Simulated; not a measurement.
BaTiHO$_{2}$:
```yaml
crystal:
  lattice:
    - [4.04750, 0.00000, 0.00000]
    - [0.00000, 4.04750, 0.00000]
    - [0.00000, 0.00000, 3.98117]
  atoms:
    - { symbol: Ba, position: [0.50000, 0.50000, 0.50000] }
    - { symbol: Ti, position: [0.00000, 0.00000, 0.00000] }
    - { symbol: O, position: [0.50000, 0.00000, 0.00000] }
    - { symbol: O, position: [0.00000, 0.50000, 0.00000] }
    - { symbol: H, position: [0.00000, 0.00000, 0.50000] }
```
The run is spin-polarised; directions of the spins, atom by atom: 0 ↑ 0 0 0.

Relaxed with PBE. Special points in fractions of this cell's reciprocal vectors: Γ (0.000, 0.000, 0.000); X (0.000, 0.500, 0.000); M (0.500, 0.500, 0.000); Z (0.000, 0.000, 0.500); R (0.000, 0.500, 0.500); A (0.500, 0.500, 0.500).

List the band energies nearest the Fermi level at these points for PBE (plane waves, PAW).

In eV from the Fermi level; about four levels below and three above (degenerate sets whole), none deeper than 8.9 eV; points with the same levels are listed once.

| k | below | above |
|---|---|---|
| Γ ↑ | -3.22 -3.22 -0.45 -0.45 -0.34 | 1.97 2.09 2.22 |
| X ↑ | -4.52 -4.49 -4.40 -0.29 | 1.19 1.24 1.34 |
| M ↑ | -5.53 -5.32 -5.32 -2.83 | 1.22 1.22 1.80 |
| Z ↑ | -2.69 -0.59 -0.59 -0.16 | 0.28 1.98 4.19 |
| R ↑ | -4.32 -3.57 -3.11 -1.25 | 0.15 0.96 1.37 |
| A ↑ | -4.93 -4.36 -4.36 -2.77 | 0.41 1.02 1.02 |
| Γ ↓ | -3.95 -3.94 -3.24 -3.24 | 0.11 0.43 0.43 |
| X ↓ | -4.62 -4.46 -4.42 -4.36 | 0.64 1.31 1.76 |
| M ↓ | -5.46 -5.21 -5.21 -2.87 | 2.06 2.06 2.24 |
| Z ↓ | -4.76 -3.40 -3.40 -2.71 | 0.28 0.28 0.31 |
| R ↓ | -4.30 -3.59 -3.12 -0.53 | 0.49 1.69 1.79 |
| A ↓ | -4.88 -4.25 -4.25 -2.81 | 0.77 1.80 1.80 |

Space group P4/mmm. The start of the workflow was typed in or built on a structure type; neither database checked (COD, Materials Project) lists it. Its standing as an ambient phase is unchecked. The PBE relaxation kept the symmetry of its start; its stability against distortions is not shown here. The state shown is ferromagnetic and not the lowest found: on coarse meshes, antiferromagnetic order in a cell doubled along c came out slightly lower (-1921.2028 against -1921.2020 eV/atom), which was counted as a tie and left the ferromagnetic start in place. No Hubbard U is applied. The compound may be a true metal, but semilocal functionals without U, or a wrong spin order, can also close a gap. Scalar-relativistic: spin–orbit coupling is off unless named, which matters more the heavier the elements.

Potentials: the later of the program's two PAW sets.
